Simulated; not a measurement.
A relaxation computed with an electronic-structure code, from input to last step.

```yaml
crystal:
  lattice:
    - [2.8619289256, 0.0, 0.0]
    - [-1.4309644628, 2.4785031534, 0.0]
    - [0.0, 0.0, 14.0205310955]
  atoms:
    - { symbol: Li, position: [0.0, 0.0, 0.0] }
    - { symbol: F, position: [1.0, 1.0, 0.25] }
    - { symbol: Li, position: [0.3333333333, 0.6666666667, 0.1666666667] }
    - { symbol: F, position: [0.6666666667, 0.3333333333, 0.0833333333] }
    - { symbol: Li, position: [0.6666666667, 0.3333333333, 0.3333333333] }
    - { symbol: F, position: [0.3333333333, 0.6666666667, 0.4166666667] }
    - { symbol: Li, position: [1.0, 1.0, 0.5] }
    - { symbol: H, position: [0.0, 0.0, 0.75] }
    - { symbol: Li, position: [0.3333333333, 0.6666666667, 0.6666666667] }
    - { symbol: F, position: [0.6666666667, 0.3333333333, 0.5833333333] }
    - { symbol: Li, position: [0.6666666667, 0.3333333333, 0.8333333333] }
    - { symbol: H, position: [0.3333333333, 0.6666666667, 0.9166666667] }
basis:
  ecutwfc: 420
kpoints:
  mp_grid: { grid: [9, 9, 2] }
hamiltonian:
  xc: pbe
scf:
  occupations: { method: gaussian, width: 0.02 }
output:
  forces: true
  stress: true
  eigenvalues: true
  populations: true
  write_density: true
  write_potential: true
  elf: true
  volumetric_format: npy
relax:
  adjacent_minimum: "off"
  f_tol: 0.01
  max_steps: 45
  cell: { stress_tol: 0.05 }
```

```bash
dft run input.yaml --threads 2 --pin off --max-ram 5120MiB --backend cpu --events-out ev --progress --plain --runs-dir out
```

Theory: DFT PBE, scalar-relativistic, plane waves, PAW.

Of 7 frames 7 are shown, positions in Å and forces in eV/Å; the SCF threshold varies from step to step. Steps run on the plane waves of an earlier cell, with a Pulay correction in the pressure. The basis is chosen afresh for the last frame, the zero of the energies, and can be on the way; energy and pressure step there, also at an unchanged geometry.

```xyz
12
Lattice="2.8619 0.0000 0.0000 -1.4310 2.4785 0.0000 0.0000 0.0000 14.0205" Properties=species:S:1:pos:R:3:forces:R:3 pbc="T T T" step=1 free_energy_over_end_meV_per_atom=0.23 pressure_GPa=0.44
Li    0.0000    0.0000    0.0000    0.0000    0.0000    0.0330
F     1.4310    2.4785    3.5051    0.0000    0.0000    0.0000
Li    0.0000    1.6523    2.3368    0.0000    0.0000   -0.0120
F     1.4310    0.8262    1.1684    0.0000    0.0000   -0.0220
Li    1.4310    0.8262    4.6735    0.0000    0.0000    0.0000
F     0.0000    1.6523    5.8419    0.0000    0.0000    0.0000
Li    1.4310    2.4785    7.0103    0.0000    0.0000    0.0120
H     0.0000    0.0000   10.5154    0.0000    0.0000    0.0800
Li    0.0000    1.6523    9.3470    0.0000    0.0000   -0.0330
F     1.4310    0.8262    8.1786    0.0000    0.0000    0.0220
Li    1.4310    0.8262   11.6838    0.0000    0.0000    0.0000
H     0.0000    1.6523   12.8522    0.0000    0.0000   -0.0800
12
Lattice="2.8626 0.0000 0.0000 -1.4313 2.4791 0.0000 0.0000 0.0000 14.0522" Properties=species:S:1:pos:R:3:forces:R:3 pbc="T T T" step=2 free_energy_over_end_meV_per_atom=0.29 pressure_GPa=0.25
Li    0.0000    0.0000   -0.0005    0.0000    0.0000   -0.0480
F     1.4313    2.4791    3.5118    0.0000    0.0000    0.0010
Li    0.0000    1.6527    2.3395    0.0000    0.0000   -0.0050
F     1.4313    0.8264    1.1684    0.0000    0.0000   -0.0220
Li    1.4313    0.8264    4.6841    0.0000    0.0000    0.0000
F     0.0000    1.6527    5.8563    0.0000    0.0000   -0.0010
Li    1.4313    2.4791    7.0286    0.0000    0.0000    0.0050
H     0.0000    0.0000   10.5807    0.0000    0.0000   -0.0960
Li    0.0000    1.6527    9.3686    0.0000    0.0000    0.0480
F     1.4313    0.8264    8.1998    0.0000    0.0000    0.0220
Li    1.4313    0.8264   11.7101    0.0000    0.0000    0.0000
H     0.0000    1.6527   12.8396    0.0000    0.0000    0.0960
12
Lattice="2.8649 0.0000 0.0000 -1.4325 2.4811 0.0000 0.0000 0.0000 14.0490" Properties=species:S:1:pos:R:3:forces:R:3 pbc="T T T" step=3 free_energy_over_end_meV_per_atom=0.12 pressure_GPa=0.14
Li    0.0000    0.0000   -0.0057    0.0000    0.0000   -0.0010
F     1.4325    2.4811    3.5089    0.0000    0.0000    0.0010
Li    0.0000    1.6541    2.3346    0.0000    0.0000   -0.0020
F     1.4325    0.8270    1.1621    0.0000    0.0000   -0.0030
Li    1.4325    0.8270    4.6830    0.0000    0.0000    0.0000
F     0.0000    1.6541    5.8571    0.0000    0.0000   -0.0010
Li    1.4325    2.4811    7.0314    0.0000    0.0000    0.0020
H     0.0000    0.0000   10.5592    0.0000    0.0000   -0.0040
Li    0.0000    1.6541    9.3717    0.0000    0.0000    0.0010
F     1.4325    0.8270    8.2039    0.0000    0.0000    0.0030
Li    1.4325    0.8270   11.7075    0.0000    0.0000    0.0000
H     0.0000    1.6541   12.8558    0.0000    0.0000    0.0040
12
Lattice="2.8665 0.0000 0.0000 -1.4332 2.4824 0.0000 0.0000 0.0000 14.0608" Properties=species:S:1:pos:R:3:forces:R:3 pbc="T T T" step=4 free_energy_over_end_meV_per_atom=0.16 pressure_GPa=0.01
Li    0.0000    0.0000   -0.0063    0.0000    0.0000    0.0020
F     1.4332    2.4824    3.5114    0.0000    0.0000    0.0000
Li    0.0000    1.6550    2.3356    0.0000    0.0000    0.0000
F     1.4332    0.8275    1.1620    0.0000    0.0000    0.0000
Li    1.4332    0.8275    4.6869    0.0000    0.0000    0.0000
F     0.0000    1.6550    5.8624    0.0000    0.0000    0.0000
Li    1.4332    2.4824    7.0383    0.0000    0.0000    0.0000
H     0.0000    0.0000   10.5676    0.0000    0.0000    0.0000
Li    0.0000    1.6550    9.3802    0.0000    0.0000   -0.0020
F     1.4332    0.8275    8.2118    0.0000    0.0000    0.0000
Li    1.4332    0.8275   11.7173    0.0000    0.0000    0.0000
H     0.0000    1.6550   12.8671    0.0000    0.0000    0.0000
12
Lattice="2.8665 0.0000 0.0000 -1.4332 2.4824 0.0000 0.0000 0.0000 14.0608" Properties=species:S:1:pos:R:3:forces:R:3 pbc="T T T" step=5 free_energy_over_end_meV_per_atom=-0.01 pressure_GPa=0.05
Li    0.0000    0.0000   -0.0063    0.0000    0.0000    0.0020
F     1.4332    2.4824    3.5114    0.0000    0.0000    0.0000
Li    0.0000    1.6550    2.3356    0.0000    0.0000    0.0000
F     1.4332    0.8275    1.1620    0.0000    0.0000    0.0000
Li    1.4332    0.8275    4.6869    0.0000    0.0000    0.0000
F     0.0000    1.6550    5.8624    0.0000    0.0000    0.0000
Li    1.4332    2.4824    7.0383    0.0000    0.0000    0.0000
H     0.0000    0.0000   10.5676    0.0000    0.0000    0.0000
Li    0.0000    1.6550    9.3802    0.0000    0.0000   -0.0020
F     1.4332    0.8275    8.2118    0.0000    0.0000    0.0000
Li    1.4332    0.8275   11.7173    0.0000    0.0000    0.0000
H     0.0000    1.6550   12.8671    0.0000    0.0000    0.0000
12
Lattice="2.8672 0.0000 0.0000 -1.4336 2.4831 0.0000 0.0000 0.0000 14.0652" Properties=species:S:1:pos:R:3:forces:R:3 pbc="T T T" step=6 free_energy_over_end_meV_per_atom=0.01 pressure_GPa=0.01
Li    0.0000    0.0000   -0.0056    0.0000    0.0000    0.0010
F     1.4336    2.4831    3.5127    0.0000    0.0000    0.0000
Li    0.0000    1.6554    2.3366    0.0000    0.0000    0.0000
F     1.4336    0.8277    1.1629    0.0000    0.0000    0.0000
Li    1.4336    0.8277    4.6884    0.0000    0.0000    0.0000
F     0.0000    1.6554    5.8641    0.0000    0.0000    0.0000
Li    1.4336    2.4831    7.0402    0.0000    0.0000    0.0000
H     0.0000    0.0000   10.5705    0.0000    0.0000    0.0000
Li    0.0000    1.6554    9.3825    0.0000    0.0000   -0.0010
F     1.4336    0.8277    8.2140    0.0000    0.0000    0.0000
Li    1.4336    0.8277   11.7210    0.0000    0.0000    0.0000
H     0.0000    1.6554   12.8715    0.0000    0.0000    0.0000
12
Lattice="2.8672 0.0000 0.0000 -1.4336 2.4831 0.0000 0.0000 0.0000 14.0652" Properties=species:S:1:pos:R:3:forces:R:3 pbc="T T T" step=7 free_energy_over_end_meV_per_atom=0.00 pressure_GPa=0.01
Li    0.0000    0.0000   -0.0056    0.0000    0.0000    0.0010
F     1.4336    2.4831    3.5127    0.0000    0.0000    0.0000
Li    0.0000    1.6554    2.3366    0.0000    0.0000    0.0000
F     1.4336    0.8277    1.1629    0.0000    0.0000    0.0000
Li    1.4336    0.8277    4.6884    0.0000    0.0000    0.0000
F     0.0000    1.6554    5.8641    0.0000    0.0000    0.0000
Li    1.4336    2.4831    7.0402    0.0000    0.0000    0.0000
H     0.0000    0.0000   10.5705    0.0000    0.0000    0.0000
Li    0.0000    1.6554    9.3825    0.0000    0.0000   -0.0010
F     1.4336    0.8277    8.2140    0.0000    0.0000    0.0000
Li    1.4336    0.8277   11.7210    0.0000    0.0000    0.0000
H     0.0000    1.6554   12.8715    0.0000    0.0000    0.0000
```

Time: 16 s on 2 threads of Arm Neoverse V2, with other jobs on the host, peak memory 0.41 GiB.